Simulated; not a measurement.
The relaxed structure here is a generated cell of PbSe: the first start was made by a random draw of sites in a space group, and the end was not matched to a known phase here, so it may be hypothetical. Known forms of PbSe include space group No. 225.

The end point of a relaxation of PbSe. Space group I4₁/amd (No. 141), AFLOW prototype AB_tI8_141_a_b ("40", as in NbP). The numbers are results of PBEsol (plane waves to 420 eV, PAW, scalar-relativistic), not measurements.

Space group I4₁/amd, origin choice 1 (No. 141); a = b = 4.287 Å, c = 11.425 Å, α = β = γ = 90.00°

| atom | site | symmetry | x | y | z |
|---|---|---|---|---|---|
| Pb | 4a | -4m2 | 0.0000 | 0.0000 | 0.0000 |
| Se | 4b | -4m2 | 0.0000 | 0.0000 | 0.5000 |
(The calculation used a cell of 4 atoms; values per cell refer to that cell.)

For PbSe, the volume per atom comes out as 26.25 Å³, the band gap is zero (metallic) and the density of states at the Fermi level is about 0.22 states/eV/atom (0.05 eV Fermi–Dirac broadening, 15×15×15 k-mesh). The shortest distances comes out as Pb–Se 3.03 Å; Se–Se 3.57 Å; Pb–Pb 3.57 Å and the k-mesh is 15×15×15.

Band energies at high-symmetry points (eV from the Fermi level; labels of this space group; no spin-orbit coupling), from −5 eV up to 2.1 eV:

| point | energies |
|---|---|
| Γ | -4.99 -2.79 -2.79 -2.75 -2.75 -0.20 0.77 |
| X | -3.99 -3.99 -1.45 -1.45 1.63 1.63 |
| P | -4.67 -4.67 -4.50 -4.50 -1.06 -1.06 1.25 1.25 |
| N | -2.69 -2.32 -1.93 -1.22 -0.77 -0.35 0.54 0.96 1.15 1.45 |
| M | -3.62 -3.62 -1.69 -1.69 -1.67 -1.67 1.96 1.96 |
| S | -2.60 -2.22 -1.34 -1.11 -1.04 -0.85 -0.15 1.19 1.44 |
| S0 | -2.60 -2.22 -1.34 -1.11 -1.04 -0.85 -0.15 1.19 1.44 |
| R | -4.67 -4.67 -3.90 -3.90 -1.40 -1.40 1.49 1.49 |

No spin polarisation in the result.

The run could not lose the symmetry of its start: the end is stationary, and may be a saddle point rather than a minimum.

All atoms sit on sites fixed by symmetry, so only the cell could relax.
